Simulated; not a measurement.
Values for one crystal, relaxed and computed with plane-wave PAW PBEsol; other levels are named.

Volume per atom: 14.13 Å³
Electronic character: metallic (no gap)
Poisson's ratio: 0.33
Mechanical stability: stable (all eigenvalues of C positive)
Highest zone-centre frequency: 364 cm⁻¹
Debye temperature from the elastic constants: 492 K
Zone-centre stability: no imaginary mode at Γ

Which compound is it?
A) SiRu, CsCl type
B) TiC2, P-3m1 (Ti on 1a, C on 2d)
C) TiOF, Cmmm (Ti on 2a, Ti on 2c, F on 4i, O on 4h)
D) TiSi, Cmmm (Ti on 2b, Si on 2d)

D, TiSi, Cmmm (Ti on 2b, Si on 2d)

The workflow started from a Materials Project entry (that database holds measured and hypothetical structures alike); the Crystallography Open Database copy checked does not list it. COD files the formula under space group No. 25. Whether it is the stable phase at ambient conditions was not checked. The PBEsol relaxation kept the symmetry of its start. The run is not spin-polarised. As this level gives no gap, shear constants depend on the k-mesh and smearing (Fermi–Dirac, 0.1 eV here). As this level gives no gap, phonon frequencies hold no LO–TO term and depend on the k-mesh and smearing (Fermi–Dirac, 0.1 eV here).

Potentials: the earlier of the program's two PAW sets. The files were generated under PBE; for other functionals the program regenerates the frozen cores, and for LDA and PBEsol the local potential too.
